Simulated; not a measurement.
Values for one crystal, relaxed and computed with LDA in a plane-wave PAW code; other levels are named.

```yaml
volume_per_atom: 10.60 Å³
electronic_character: metallic (no gap)
Formation energy from the elements (no fitted shifts): -41 kJ/mol of atoms
Bulk modulus (Birch–Murnaghan fit): 200 GPa
Density of states at the Fermi level: 0.08 states/eV per atom (mean over ±0.08 eV)
Pressure derivative B′: 4.3
```

Task: Which compound is it?
A) CdSiN2, R-3m (Cd on 3b, Si on 3a, N on 6c)
B) MoN, P-6m2 (Mo on 1a, N on 1f)
C) MoN, rock salt
D) ReTe2, R-3m (Re on 3a, Te on 6c)

Result: A, CdSiN2, R-3m (Cd on 3b, Si on 3a, N on 6c)

The start of the workflow was typed in or built on a structure type; neither database checked (COD, Materials Project) lists it. Whether it is the stable phase at ambient conditions was not checked. Symmetry was held in the LDA relaxation; its stability against distortions is not shown here. The volume moved by -46 % from the start of the relaxation. The references are the lowest solids computed at this level, not always the standard phases (solids in place of the gases). Scalar-relativistic: spin–orbit coupling is off unless named, which matters more the heavier the elements.

Potentials: the earlier of the program's two PAW sets. The files were generated under PBE; for other functionals the program regenerates the frozen cores, and for LDA and PBEsol the local potential too.
